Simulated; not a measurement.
Trial structure of NiGe2, not yet relaxed:

Space group Fd-3m:1 (No. 227). a = 8.034 Å, b = 8.034 Å, c = 8.034 Å, α = 90.00°, β = 90.00°, γ = 90.00°
```
atom  site  symmetry       x       y       z
  Ni    8b      -43m  0.0000  0.0000  0.5000
  Ge   16c      .-3m  0.3750  0.1250  0.3750
```

Computed with DFT PBE, scalar-relativistic, plane waves, PAW. Plane waves to 420 eV, a k mesh through Γ of 4×4×4 on the computed 6-atom cell and Gaussian smearing (0.10 eV); collinear spin from starting moments 2.0 2.0 0.0 0.0 0.0 0.0 μB.

The zero of energy is the elements' standard structures at the same level; no fitted shifts are applied.

Problem. What does a single point on this coarse mesh give?

Solution. The pressure is -10.8 GPa (it wants to contract), the largest force is 0.00 eV/Å (symmetry fixes the atoms), and the energy is +0.82 eV/atom against the elements. The shortest distance is 2.84 Å.

Problem. Is it a good guess?

Solution. A fair one: relaxing gains about 0.15 eV/atom (the start's value is from the coarse mesh, so the gain is rough) in 8 ionic steps and ends at +0.67 eV/atom on the finer mesh. The symmetry stays Fd-3m (No. 227). The end has the cubic Laves (C15) type. The volume per atom shrinks by 20.6 %, from 21.6 to 17.2 Å³. The shortest distance goes from 2.84 Å (Ge–Ge) to 2.63 Å (Ge–Ge). Conventional cell: a = 7.440 Å. Around Ni lie 12 Ge at 3.08 Å and 4 Ni at 3.22 Å; Ge has 6 Ge at 2.63 Å and 6 Ni at 3.08 Å.

The last run used a 10×10×10 mesh for its 6-atom cell and Gaussian smearing of 0.10 eV. Trial moments died out on the coarse mesh, so the last step has no spin; another magnetic start might hold. The relaxation can't lower the symmetry of the start, and the grade says only how near the guess is to its own end. A structure relaxed within its symmetry needn't be a true minimum. Another cell of NiGe2 relaxed alike, in Fm-3m, lies 0.84 eV/atom lower, so this cell isn't the stable form at this level.

Wall times, where recorded: PBE single point (6 atoms), 28 s; PBE cell relaxation (3 runs, 3 to 6 atoms), 91 s to 2.6 min each. They ran on one thread of AMD EPYC (Zen 3). Launch command: `dft run input.yaml --threads 1 --pin off --max-ram 2560MiB --backend cpu --events-out ev --progress --plain --runs-dir out`. This isn't a like-for-like benchmark. The hosts were shared, and the program was a development build.
